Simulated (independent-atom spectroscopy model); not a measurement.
Model calculation of the angle-resolved photoelectron peak ratio of a uniform film on a substrate, with effective attenuation lengths from TPP-2M inelastic mean free paths (nominal band gaps) corrected for elastic scattering by the single-scattering albedo, Dirac-Hartree-Slater cross sections, magic-angle geometry in the dipole approximation. Angles are from the surface normal. Film TiO₂ (4.2 g/cm³) on Si (2.33 g/cm³), photon energy 5414.7 eV, peaks Ti 1s (film) and Si 1s (substrate).

Attenuation lengths: 0.927 nm for the film peak in the film, 5.47 nm for the substrate peak in the film and 6.42 nm in the substrate.

Q: The model is R = R∞·[1 − exp(−d/(L_f cos θ))]/exp(−d/(L_s cos θ)), with L_f and L_s the lengths of the film and substrate peaks in the film, and R∞ = 0.4322 the ratio of the two bulk signals. How thick is the film?

```
emission angle (°)  film/substrate ratio
                 0                 0.342
                10                 0.346
                20                 0.358
                30                 0.380
                40                 0.414
                45                 0.438
                50                 0.467
                55                 0.504
```

A: d = 1.0 nm. At normal emission 1 − exp(−d/L_f) = 0.660 and exp(−d/L_s) = 0.833, which gives R ≈ 0.342.
